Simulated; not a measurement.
ZrTa:
```cif
data_Ta4Zr4
_chemical_formula_sum 'Zr4 Ta4'
_space_group_name_H-M_alt 'Cmcm'
_space_group_IT_number 63
_space_group_name_Hall '-C 2c 2'
_cell_length_a 2.91097
_cell_length_b 11.29739
_cell_length_c 4.86068
_cell_angle_alpha 90.000
_cell_angle_beta 90.000
_cell_angle_gamma 90.000
loop_
_atom_site_label
_atom_site_type_symbol
_atom_site_symmetry_multiplicity
_atom_site_Wyckoff_symbol
_atom_site_fract_x
_atom_site_fract_y
_atom_site_fract_z
_atom_site_occupancy
Zr1 Zr 4 c 0.00000 0.32111 0.25000 1
Ta1 Ta 4 c 0.00000 0.06436 0.25000 1
```
(The calculation used a cell of 4 atoms; values per cell refer to that cell.)

Relaxed at zero pressure with PBEsol (plane waves, PAW).

The volume is raised by 3 % and shape and atoms relax at that volume. What pressure results, and how do the axes share the change?

-3.9 GPa; a 1.2 %, b 1.1 %, c 0.7 %; the energy rises by 8 meV/atom.

Give the new structure.


Space group Cmcm (No. 63); a = 2.9446 Å, b = 11.4219 Å, c = 4.8954 Å, α = 90.00°, β = 90.00°, γ = 90.00°

```
atom  site  symmetry       x       y       z
----  ----  --------  ------  ------  ------
Zr      4c       m2m  0.0000  0.3215  0.2500
Ta      4c       m2m  0.0000  0.0643  0.2500
```

The phase is kept; no other phase was compared at this pressure.

The start of the workflow was typed in or built on a structure type; neither database checked (COD, Materials Project) lists it. Whether it is the stable phase at ambient conditions was not checked. Symmetry was held in the PBEsol relaxation; whether a distortion lowers the energy is not shown. No spin polarisation was allowed. Its formation energy is positive at this level, so the cell may be metastable or incomplete. Axis ratios of metals converge slowly with the k-mesh, so a and c are less sure than the volume. Scalar-relativistic: spin–orbit coupling is off unless named, which matters more the heavier the elements.

Potentials: the earlier of the program's two PAW sets. The files were generated under PBE; for other functionals the program regenerates the frozen cores, and for LDA and PBEsol the local potential too.
